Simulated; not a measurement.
The relaxed structure here is a generated cell of V: the first start was made by placing the elements on the sites of a structure type, and the end was not matched to a known phase here, so it may be hypothetical. Known forms of V include space group No. 229.

The end point of a relaxation of V. These are PBE (plane waves to 420 eV, PAW, scalar-relativistic) values and carry that method's errors.

```cif
data_V2
_chemical_formula_sum 'V2'
_space_group_name_H-M_alt 'P 1'
_space_group_IT_number 1
_cell_length_a 3.86586
_cell_length_b 3.86586
_cell_length_c 3.86586
_cell_angle_alpha 60.000
_cell_angle_beta 60.000
_cell_angle_gamma 60.000
loop_
_space_group_symop_operation_xyz
  'x, y, z'
loop_
_atom_site_label
_atom_site_type_symbol
_atom_site_fract_x
_atom_site_fract_y
_atom_site_fract_z
_atom_site_occupancy
V1 V 0.75000 0.75000 0.75000 1
V2 V 0.50000 0.50000 0.50000 1
```

**Question.** Determine the symmetry and give the standard cell with its independent sites.

**Answer.** Space group Fd-3m, origin choice 1 (No. 227); a = b = c = 5.467 Å, α = β = γ = 90.00°

```tsv
atom	site	symmetry	x	y	z
V	8a	-43m	0.0000	0.0000	0.0000
```

This is the diamond type.

**Question.** Give the shortest distances between elements (the closest pairs, up to four, under 3.6 Å).

**Answer.** V–V 2.37 Å.

```yaml
volume_per_atom: 20.43 Å³
band_gap: no gap (metallic)
Density of states at the Fermi level: about 1.4 states/eV/atom (0.05 eV Fermi–Dirac broadening, 15×15×15 k-mesh)
magnetic_moment: net 1.89 μB/atom, ferromagnetic
```

Spin state reached: ferromagnetic (net 1.89 μB/atom), from parallel starting moments; other spin orders were not run from this start.

The run could not lose the symmetry of its start, so the end can be a saddle point.

All atoms sit on sites fixed by symmetry, so only the cell could relax.
